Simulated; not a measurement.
## Property card for SnO2

SnO2:
```
SnO2
1.0
    3.59267     0.00000     0.00000
    0.00000     3.59267     0.00000
    0.00000     0.00000     5.53061
Sn O
2 4
Cartesian
  0.00000   0.00000   0.00000
  1.79633   1.79633   2.76531
  0.00000   1.79633   0.97869
  0.00000   1.79633   3.74400
  1.79633   0.00000   1.78662
  1.79633   0.00000   4.55192
```

Space group P4_2/nmc (No. 137); conventional cell a = 3.5927 Å, b = 3.5927 Å, c = 5.5306 Å, α = 90.00°, β = 90.00°, γ = 90.00°.

Method: the unnamed program at the PBE level (PAW). Geometry: relaxed at this level of theory. Other levels are named where they apply.

Cell and energy:

```yaml
volume_per_atom: 11.90 Å³
density: 7.01 g/cm³
Formation energy from the elements (no fitted shifts): -139 kJ/mol-atom
```

Electronic structure:

```yaml
band_gap: 0.78 eV (indirect)
valence_band_maximum: at M
conduction_band_minimum: at Γ
smallest_direct_gap_on_the_standard_path: 0.83 eV
electron_effective_mass: 0.13, 0.13, 0.16 mₑ (principal values)
Electron effective mass with spin–orbit coupling: 0.13, 0.13, 0.16 mₑ (principal values)
Gap with spin–orbit coupling: 0.79 eV
```

Mechanics:

```yaml
Bulk modulus (Birch–Murnaghan fit): 1240 kbar
Pressure derivative B′: 6.6
```

The cell is a constructed one: a structure type filled with these elements; neither database checked (COD, Materials Project) lists it. It is not the phase usual at ambient conditions (space group No. 136). Symmetry was held in the PBE relaxation; whether a distortion lowers the energy is not shown. The references are the lowest solids computed at this level, not always the standard phases (solids in place of the gases). Scalar-relativistic: spin–orbit coupling is off unless named, which matters more the heavier the elements.

Potentials: the earlier of the program's two PAW sets.
